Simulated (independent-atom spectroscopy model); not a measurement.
**X-ray reflectivity of W / Si**

Calculated: specular X-ray reflectivity by Parratt recursion with Névot-Croce roughness and Henke factors; no beam divergence or background; θ is the grazing angle of incidence, not 2θ. Photon energy 10000 eV; layers from the top.

| layer | density (g/cm³) | thickness (nm) | roughness of its top (nm) |
| --- | --- | --- | --- |
| W | 17.27 | 1.71 | 0.35 |
| Si | 2.33 | substrate | 0.11 |

(θ (°), log₁₀ R): (0.100, -0.02), (0.150, -0.04), (0.200, -0.37), (0.250, -0.64), (0.300, -0.83), (0.350, -0.98), (0.400, -1.12), (0.450, -1.24), (0.500, -1.35), (0.550, -1.46), (0.600, -1.56), (0.650, -1.65), (0.700, -1.75), (0.750, -1.84), (0.800, -1.93), (0.850, -2.02), (0.900, -2.11), (0.950, -2.20), (1.000, -2.29), (1.050, -2.38), (1.100, -2.47), (1.150, -2.57), (1.200, -2.66), (1.250, -2.76), (1.300, -2.86), (1.350, -2.97), (1.400, -3.07), (1.450, -3.19), (1.500, -3.30), (1.550, -3.43), (1.600, -3.55), (1.650, -3.69), (1.700, -3.83), (1.750, -3.99), (1.800, -4.15), (1.850, -4.33), (1.900, -4.51), (1.950, -4.70), (2.000, -4.87), (2.050, -5.01), (2.100, -5.08), (2.150, -5.07), (2.200, -5.02), (2.250, -4.95), (2.300, -4.89), (2.350, -4.83), (2.400, -4.78), (2.450, -4.74), (2.500, -4.72), (2.550, -4.70)

The reflectivity stays below one half from 0.2° on. Away from its ends the grid shows 1 minimum deeper than 0.02 in log₁₀ R, and log₁₀ R is -4.7 at 2.55°.
